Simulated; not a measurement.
Here is the system:

TiSi:
Space group Fm-3m (No. 225); a = b = c = 5.0933 Å, α = β = γ = 90.00°

```json
[
 {"atom": "Si", "site": "4a", "symmetry": "m-3m", "x": "0.0000", "y": "0.0000", "z": "0.0000"},
 {"atom": "Ti", "site": "4b", "symmetry": "m-3m", "x": "0.5000", "y": "0.5000", "z": "0.5000"}
]
```
(The calculation used a cell of 2 atoms; values per cell refer to that cell.)

This is the PBE-relaxed structure.

### Question
All from DFT-PBE with PAW potentials, unless another level is named. Estimate the electronic character.

### Answer
metallic (no gap).

### Question
What about the density of states at the Fermi level?

### Answer
0.24 states/eV per atom (mean over ±0.08 eV).

### Question
What about the formation energy from the elements (no fitted shifts)?

### Answer
-0.44 eV/atom.

A made-up cell: these elements were put on the sites of a structure type; neither database checked (COD, Materials Project) lists it. COD files the formula under space group No. 25, so this cell is another polymorph or a model. Its standing as an ambient phase is unchecked. The PBE relaxation kept the symmetry of its start; whether a distortion lowers the energy is not shown. The run is not spin-polarised. The references are the lowest solids computed at this level, not always the standard phases.

Potentials: the later of the program's two PAW sets.
